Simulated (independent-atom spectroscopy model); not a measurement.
Data sheet for CeTe₃ from an independent-atom model

Density 6.974 g/cm³ (from a cell in the Crystallography Open Database); formula mass 523 g/mol; mass fractions Ce 26.8 %, Te 73.2 %.

**Photon attenuation.** Computed as the mass-weighted sum of elemental attenuation coefficients from the Elam tables.

| hν (keV) | μ/ρ (cm²/g) | half-value layer (mm) | photo (%) | coherent (%) | incoherent (%) |
| --- | --- | --- | --- | --- | --- |
| 1.59 | 3482 | 0.000285 | 99.8 | 0.2 | 0.0 |
| 5 | 733.3 | 0.00136 | 99.3 | 0.7 | 0.0 |
| 8.048 | 293.1 | 0.00339 | 98.8 | 1.2 | 0.0 |
| 12.4 | 93.33 | 0.0106 | 97.5 | 2.4 | 0.1 |
| 17.48 | 37.31 | 0.0266 | 95.7 | 4.1 | 0.2 |
| 20 | 26.01 | 0.0382 | 94.7 | 5.0 | 0.3 |
| 50 | 12.46 | 0.0798 | 96.4 | 2.8 | 0.9 |
| 122.1 | 1.178 | 0.844 | 84.7 | 6.4 | 8.9 |
| 140.5 | 0.8299 | 1.20 | 80.6 | 7.1 | 12.4 |
| 226 | 0.2896 | 3.43 | 59.7 | 8.5 | 31.8 |

**Electron mean free paths.** Calculated: TPP-2M for λ, Dirac partial waves of free atoms for elastic scattering, and the effective attenuation length L = λ(1 − 0.738 ω), ω being the single-scattering albedo. The TPP-2M gap parameter is set to 0, which shortens the paths if the solid is an insulator. Both formulas are extrapolated above 2 keV.

TPP-2M valence count per formula unit: 27; free-electron plasmon energy 17.3 eV.

| energy (eV) | inelastic λ (nm) | elastic (nm) | transport (nm) | albedo | attenuation length (nm) |
| --- | --- | --- | --- | --- | --- |
| 100 | 0.522 | 0.468 | 1.22 | 0.299 | 0.407 |
| 313 | 0.911 | 0.593 | 1.93 | 0.321 | 0.695 |
| 524 | 1.28 | 0.734 | 2.76 | 0.317 | 0.983 |
| 1200 | 2.36 | 1.10 | 6.41 | 0.269 | 1.89 |
| 3000 | 4.87 | 1.78 | 20.3 | 0.194 | 4.18 |
| 5000 | 7.41 | 2.38 | 41.4 | 0.152 | 6.58 |
| 8000 | 11.0 | 3.17 | 82.7 | 0.117 | 10.0 |
| 10000 | 13.2 | 3.63 | 115 | 0.103 | 12.2 |

**X-ray optical constants.** Calculated from Henke scattering factors for independent atoms, n = 1 − δ + iβ; rough below about 100 eV and near edges. The attenuation length counts photoabsorption alone, and no critical angle is given where β exceeds 0.3 δ.

```
hν (eV)          δ          β  attenuation length (μm)  critical angle (°)
  91.84  2.042e-02  6.302e-02                   0.0170                   –
    277  5.067e-03  1.932e-03                    0.184                   –
    514  1.061e-03  5.849e-04                    0.328                   –
  524.9  9.128e-04  5.615e-04                    0.335                   –
  929.7  7.564e-04  8.137e-04                    0.130                   –
   1740  3.490e-04  1.125e-04                    0.504                   –
 2293.2  2.046e-04  4.386e-05                    0.981                1.16
   3900  6.625e-05  6.786e-06                     3.73               0.660
 4510.8  4.630e-05  1.022e-05                     2.14               0.551
  11600  8.828e-06  6.761e-07                     12.6               0.241
  26300  1.674e-06  3.104e-08                      121               0.105
```

The total electron density is 1.72 per Å³.
